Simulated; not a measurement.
Sr$_{3}$SbN (anti-perovskite, Pm-3m) under volume change, r²SCAN in a plane-wave PAW code, scaled uniformly.

| V (Å³/atom) | E − E(relaxed) (meV/atom) | P (GPa) | gap on the k-mesh (eV) |
|---|---|---|---|
| 25.380 | 41.5 | 5.76 | 0.36 |
| 26.216 | 17.4 | 3.53 | 0.44 |
| 27.053 | 4.1 | 1.62 | 0.51 |
| 27.890 | 0.0 | -0.01 | 0.57 |
| 28.727 | 3.8 | -1.40 | 0.63 |
| 29.563 | 14.3 | -2.59 | 0.68 |
| 30.400 | 30.5 | -3.61 | 0.73 |

Task: What does a third-order Birch–Murnaghan fit give for V₀, B₀ and B′?

Result: V₀ = 27.89 Å³/atom, B₀ = 50.1 GPa, B′ = 4.2.

Task: How does the gap respond to pressure near equilibrium?

Result: dE_g/d ln V ≈ 2.0 eV, so dE_g/dP = −(dE_g/d ln V)/B₀ ≈ -40 meV/GPa (for the gap sampled on this mesh).

The first step of the workflow began from a Materials Project structure, measured or hypothetical; the Crystallography Open Database copy checked does not list it. Its standing as an ambient phase is unchecked. The cell was relaxed with r²SCAN under the symmetry of its start; its stability against distortions is not shown here. Scalar-relativistic: spin–orbit coupling is off unless named, which matters more the heavier the elements.

Potentials: the later of the program's two PAW sets.
